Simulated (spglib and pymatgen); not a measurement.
Data:

```
CsGeBr3
1.0
    5.53333     0.00000     0.00000
    0.00000     5.53333     0.00000
    0.00000     0.00000     5.53333
Cs Ge Br
1 1 3
Direct
  0.00000   0.00000   0.00000
  0.50000   0.50000   0.50000
  0.50000   0.50000   0.00000
  0.00000   0.50000   0.50000
  0.50000   0.00000   0.50000
```

Problem. What is the symmetry of this crystal? Give space group, standard cell and sites.

Solution. Cubic, point group m-3m, Pearson symbol cP5, cubic perovskite structure; the primitive cell holds 5 atoms. Sites, in one of the equivalent choices of origin:

Space group Pm-3m (No. 221); a = 5.5333 Å, b = 5.5333 Å, c = 5.5333 Å, α = 90.00°, β = 90.00°, γ = 90.00°

| atom | site | symmetry | x | y | z |
|---|---|---|---|---|---|
| Cs | 1a | m-3m | 0.0000 | 0.0000 | 0.0000 |
| Ge | 1b | m-3m | 0.5000 | 0.5000 | 0.5000 |
| Br | 3c | 4/mm.m | 0.0000 | 0.5000 | 0.5000 |

The structure is the DFT-relaxed one (GGA, GGA+U or r2SCAN) of Materials Project entry mp-570223. (spglib and pymatgen; tolerance 0.01 Å.)
